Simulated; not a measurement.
Relaxed-ion elastic tensor of ZrIr (rock salt, space group No. 225) in GPa (Voigt order), the unnamed program at the PBEsol level (PAW); density 12.21 g/cm³, 19.28 Å³ per atom.

```csv
,1,2,3,4,5,6
1,317,96.2,96.2,0.0,0.0,0.0
2,96.2,317,96.2,0.0,0.0,0.0
3,96.2,96.2,317,0.0,0.0,0.0
4,0.0,0.0,0.0,7.3,0.0,0.0
5,0.0,0.0,0.0,0.0,7.3,0.0
6,0.0,0.0,0.0,0.0,0.0,7.3
```

Problem. Is the crystal mechanically stable?

Solution. Yes: the smallest eigenvalue of C is 7.3 GPa.

Problem. Work out the Voigt and Reuss bounds. Is their mean of use?

Solution. K_V = 170, K_R = 170; G_V = 48.6, G_R = 11.7 GPa. The bounds lie so far apart that a Hill average or a Debye temperature from it would say little.

Space group Fm-3m (rock salt). The start of the workflow was typed in or built on a structure type; neither database checked (COD, Materials Project) lists it. COD files the formula under space group No. 221, so this cell is another polymorph or a model. Its standing as an ambient phase is unchecked. Symmetry was held in the PBEsol relaxation; of distortions, only those at the zone centre were tested. The run is not spin-polarised. As this level gives no gap, shear constants depend on the k-mesh and smearing (Fermi–Dirac, 0.1 eV here). Spin–orbit coupling is left out wherever it is not named.

Potentials: the earlier of the program's two PAW sets. The files were generated under PBE; for other functionals the program regenerates the frozen cores, and for LDA and PBEsol the local potential too.
